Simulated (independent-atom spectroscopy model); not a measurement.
## Microprobe k-ratios of SbS₂₄I₃

Material: SbS₂₄I₃, density 2.488 g/cm³ (from a DFT-relaxed cell). Simulated microprobe data: single-scattering Monte Carlo (8000 tracks, Dirac elastic cross sections, Joy-Luo stopping), k-ratios against notional pure-element standards, absorption on the way out, no fluorescence or Coster-Kronig feeding. H to Be give no line.

Beam 10 keV at normal incidence, take-off angle 40°.

```
 line  mass share (%)  k-ratio  k / mass fraction  escaping fraction  mean depth (nm)
Sb Lα             9.6   0.0753               0.79               0.93              280
 S Kα            60.5    0.635               1.05               0.92              320
 I Lα            29.9    0.235               0.79               0.95              270
```

Run: 0.41 s of CPU time on 1 thread of Intel(R) Xeon(R) Processor @ 2.60GHz (shared host), peak memory 0.87 GiB. The time includes the standards where they had not yet been cached.
